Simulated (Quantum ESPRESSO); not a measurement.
**Kohn-Sham bands of TiS₂ monolayer**

```
TiS2
1.0
    3.42574     0.00000     0.00000
   -1.71287     2.96678     0.00000
    0.00000     0.00000    16.80470
Ti S
1 2
Direct
  0.33333   0.66667   0.00002
  0.00000   0.00000   0.91655
  0.66667   0.33333   0.08345
```

Cell from Materials Project (mp-2156), symmetrised, no further relaxation. Method: PBEsol plane waves in Quantum ESPRESSO 7.5 (PseudoDojo norm-conserving files, 68 Ry, no spin polarisation, no spin-orbit coupling), Bloch states on a 12×12×1 mesh through Γ, Wannier90 4.0.1. Density: 12×12×1 mesh, cold smearing 0.01 Ry. The layer is cut from the bulk entry, unrelaxed, and repeats every 16.8 Å along c. The gap is small at this level and was sampled on the meshes and a path alone.

Task: List the Kohn-Sham levels between −8 and 3.1 eV relative to the valence-band maximum at the high-symmetry points, as a band run of pw.x on that density gives them (levels within 2 meV counted together).

Result: 
| point | k (reciprocal lattice) | levels (eV) |
|---|---|---|
| Γ | 0.000 0.000 0.000 | -4.58, -2.83 (×2), -1.34, 0.00 (×2), 0.41 (×2), 1.12 |
| M | 0.500 0.000 0.000 | -5.24, -4.05, -2.81, -2.74, -1.89, -1.44, 0.08, 1.45, 1.82 |
| K | 0.333 0.333 0.000 | -4.19 (×2), -4.06, -2.62, -2.36 (×2), 1.05, 1.61 (×2) |
